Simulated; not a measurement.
A starting guess for SnO2:

```yaml
crystal:
  lattice:
    - [3.60953, 0.00000, 0.00000]
    - [0.00000, 3.60953, 0.00000]
    - [0.00000, 0.00000, 5.19371]
  atoms:
    - { symbol: Sn, position: [0.00000, 0.00000, 0.00000] }
    - { symbol: Sn, position: [0.50000, 0.50000, 0.50000] }
    - { symbol: O, position: [0.00000, 0.50000, 0.20330] }
    - { symbol: O, position: [0.00000, 0.50000, 0.70330] }
    - { symbol: O, position: [0.50000, 0.00000, 0.29670] }
    - { symbol: O, position: [0.50000, 0.00000, 0.79670] }
```

Task: What pressure and largest force component does the unnamed program at the PBE level (PAW) find here?

Result: 3.9 GPa and 0.35 eV/Å.

Task: Cell and atoms are relaxed under the start's symmetry. What changes?

Result: The volume grows by 5.5 % and the energy changes by -35 meV/atom; space group P4_2/nmc. Structure at the end of this first relaxation, on a coarse k-mesh:
```yaml
crystal:
  lattice:
    - [3.59276, 0.00000, 0.00000]
    - [0.00000, 3.59276, 0.00000]
    - [0.00000, 0.00000, 5.53192]
  atoms:
    - { symbol: Sn, position: [0.00000, 0.00000, 0.00000] }
    - { symbol: Sn, position: [0.50000, 0.50000, 0.50000] }
    - { symbol: O, position: [0.00000, 0.50000, 0.17682] }
    - { symbol: O, position: [0.00000, 0.50000, 0.67682] }
    - { symbol: O, position: [0.50000, 0.00000, 0.32318] }
    - { symbol: O, position: [0.50000, 0.00000, 0.82318] }
```

A made-up cell: these elements were put on the sites of a structure type; neither database checked (COD, Materials Project) lists it. It is not the phase usual at ambient conditions (space group No. 136). Symmetry was held in the PBE relaxation; its stability against distortions is not shown here. Spin–orbit coupling is left out wherever it is not named.

Potentials: the later of the program's two PAW sets.
